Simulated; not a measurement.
An input:

Input:
```yaml
crystal:
  lattice:
    - [-2.6786365522, 2.6786365522, 3.7895696504]
    - [2.6786365522, -2.6786365522, 3.7895696504]
    - [2.6786365522, 2.6786365522, -3.7895696504]
  atoms:
    - { symbol: Cs, position: [0.0, 0.0, 0.0] }
kpoints:
  mp_grid: { grid: [11, 11, 11] }
  band_path:
    path:
      - [[0.0, 0.0, 0.0], [0.0, 0.0, 0.5], [0.25, 0.25, 0.25], [0.0, 0.5, 0.0], [0.0, 0.0, 0.0], [0.5, 0.5, -0.5], [0.374907295, 0.625092705, -0.374907295]]  # Γ-X-P-N-Γ-M-S
      - [[-0.374907295, 0.374907295, 0.374907295], [0.0, 0.0, 0.0]]  # S_0-Γ
      - [[0.0, 0.0, 0.5], [-0.2498145899, 0.2498145899, 0.5]]  # X-R
      - [[0.5, 0.5, -0.2498145899], [0.5, 0.5, -0.5]]  # G-M
    npoints: 12
basis: { xc_grid: 2 }
hamiltonian:
  xc: pbesol
  pseudopotentials: { kind: paw }
scf:
  n_extra_bands: 8
  convergence: { dr2_threshold: 0.0000000001 }
  occupations: { method: gaussian, width: 0.1 }
checkpoint: { write: metal.run }
output:
  forces: true
  stress: true
  eigenvalues: true
  cutoff_correction: 700 eV
  dos:
    e_range: [-15.0, 12.0]
    de: 0.05
    nscf_kmesh: { grid: [16, 16, 16] }
    projected: { site_lists: { cell: [Cs] } }
```

Question: How many symmetry operations and irreducible k-points will the run report?

Answer: 16 operations, 126 of 1331 k-points.

Question: With a cutoff of 420 eV, how many plane waves at Γ?

Answer: 2109.

It took about 40 core-seconds (a rough figure) on shared server cores.

Space group Fm-3m (fcc (Cu type)). The first step of the workflow began from a Materials Project structure, measured or hypothetical; the Crystallography Open Database files this formula in space group No. 225, but the cells were not matched. It is not the phase usual at ambient conditions (space group No. 229). Symmetry was held in the PBEsol relaxation; whether a distortion lowers the energy is not shown. The cell is very slightly tetragonal: the operations, k-point count and point labels follow the symmetry of the run, I4/mmm (No. 139), lower than Fm-3m. Spin–orbit coupling is left out wherever it is not named.

Potentials: the later of the program's two PAW sets.

The program is a plane-wave DFT code.
